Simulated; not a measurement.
Crystals of one structure type (rock salt) and one family of elements, relaxed and computed with plane-wave PAW PBEsol.

```
crystal  K_Hill (GPa)  G_Hill (GPa)
-------  ------------  ------------
GaSb             64.8          18.3
GaAs             81.9          26.0
AlAs             89.2             ?
GaP              99.7          35.9
BP                171          57.1
```

**Question.** Fit a straight line to ln G against ln K and predict the withheld value.

**Answer.** Least squares on the 4 shown rows: ln G = 1.15 × ln K + (-1.820), with a scatter of 7 %. For AlAs this gives 28.3. The run itself gave 38.2, outside the scatter: the line misses something about this case.

Typed or built starts, not in the databases checked: GaSb, rock salt; GaAs, rock salt; GaP, rock salt; BP, rock salt. Not the usual ambient phase: GaSb, rock salt; GaAs, rock salt; AlAs, rock salt; GaP, rock salt; BP, rock salt. All cells were relaxed under the symmetry of their starts (and spin orders); stability against distortions was not tested throughout. Spin–orbit coupling is left out wherever it is not named.

Potentials: the earlier of the program's two PAW sets. The files were generated under PBE; for other functionals the program regenerates the frozen cores, and for LDA and PBEsol the local potential too.
